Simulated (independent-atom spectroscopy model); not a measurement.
X-ray reflectivity of Cr / Nb / HfN / Si

Calculated: specular X-ray reflectivity by Parratt recursion with Névot-Croce roughness and Henke factors; no beam divergence or background; θ is the grazing angle of incidence, not 2θ. Photon energy 6930.3 eV; layers from the top.

```tsv
layer	density (g/cm³)	thickness (nm)	roughness of its top (nm)
Cr	6.13	8.82	0.87
Nb	7.58	44.9	0.29
HfN	12.31	1.92	0.64
Si	2.33	substrate	0.22
```

(θ (°), log₁₀ R): (0.070, -0.02), (0.090, -0.03), (0.110, -0.03), (0.130, -0.04), (0.150, -0.05), (0.170, -0.06), (0.190, -0.06), (0.210, -0.07), (0.230, -0.08), (0.250, -0.09), (0.270, -0.11), (0.290, -0.12), (0.310, -0.14), (0.330, -0.16), (0.350, -0.19), (0.370, -0.23), (0.390, -0.30), (0.410, -0.41), (0.430, -0.68), (0.450, -1.17), (0.470, -1.68), (0.490, -1.52), (0.510, -1.90), (0.530, -1.41), (0.550, -1.77), (0.570, -1.76), (0.590, -1.41), (0.610, -1.75), (0.630, -2.13), (0.650, -1.58), (0.670, -1.64), (0.690, -2.38), (0.710, -2.16), (0.730, -1.75), (0.750, -1.96), (0.770, -3.20), (0.790, -2.40), (0.810, -2.03), (0.830, -2.28), (0.850, -3.60)

The reflectivity stays below one half from 0.41° on. Away from its ends the grid shows 6 minima deeper than 0.02 in log₁₀ R, and log₁₀ R is -3.6 at 0.85°.
